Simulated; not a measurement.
TiPbO$_{3}$ (cubic perovskite)

```
CELL_PARAMETERS angstrom
      3.93504     0.00000     0.00000
      0.00000     3.93504     0.00000
      0.00000     0.00000     3.93504
ATOMIC_POSITIONS crystal
  Pb 0.00000 0.00000 0.00000
  Ti 0.50000 0.50000 0.50000
  O  0.00000 0.50000 0.50000
  O  0.50000 0.50000 0.00000
  O  0.50000 0.00000 0.50000
```

In this cell atom 5 (O, nearest neighbour Ti at 1.968 Å; its periodic images, 3.9 Å or more away, move with it) is moved by s along Cartesian x, unit vector (1.000, 0.000, 0.000); all other atoms and the cell stay fixed.

Computed with r2SCAN (plane waves to 500 eV, PAW, scalar-relativistic). k mesh 7×7×7 (Γ-centred), Fermi-Dirac smearing 0.05 eV. Energies are smeared free energies. Spin-orbit coupling is left out, though Pb is heavy. This is a high-temperature form of TiPbO3. TiPbO3 is run without spin polarisation. TiPbO3 was relaxed with its symmetry unable to fall. The zero of ΔE is the undisplaced structure.

| s (Å) | ΔE (meV/cell) |
|---|---|
| -0.590 | withheld |
| -0.472 | 455 |
| -0.354 | 243 |
| -0.236 | 103 |
| -0.118 | 25 |
| 0.000 | 0 |
| 0.118 | 25 |
| 0.236 | 103 |
| 0.354 | 243 |
| 0.472 | 455 |
| 0.590 | withheld |

### Question
Fit an even polynomial form (powers 2, 4) to the given rows and predict ΔE at s = 0.590.

### Answer
Least squares on the 9 given rows: ΔE = (1797)·s² + (1102)·s⁴, in meV/cell with s in Å; root-mean-square residual 0.4 meV/cell. At 0.590 the fit gives 759 meV/cell; the calculation gives 751 meV/cell, so the extrapolation is off by 8 (+1.1 %). The quadratic term alone would give 626 meV/cell.

(For displaced atoms, the force is minus the slope of the energy, and its curvature is a force constant, which sets phonon frequencies.)
